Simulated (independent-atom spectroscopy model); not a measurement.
Simulated ion backscattering from a thin film (Rutherford cross sections with L'Ecuyer screening, mean atomic weights, no energy loss or resonances); ideal resolution, and atoms about as light as the ion give no peak. Conditions: 2 MeV ⁴He ions, scattering angle 120°.

**Question.** Which composition gives this spectrum?

| energy (keV) | relative intensity |
| --- | --- |
| 1854 | 22.6 |
| 1882 | 100.0 |

In this model the signal per atom, relative to the largest, is 0.679 for the peak at 1854, 1.00 for the peak at 1882.

A. TbAu
B. Tb₃Au
C. Tb₂Au
D. TbAu₃

**Answer.** D. Assignments: 1854 Tb, 1882 Au. Intensity over signal per atom gives Tb 22.6/0.679 ≈ 33, Au 100.0/1.00 ≈ 100, in the ratio 1 : 3.
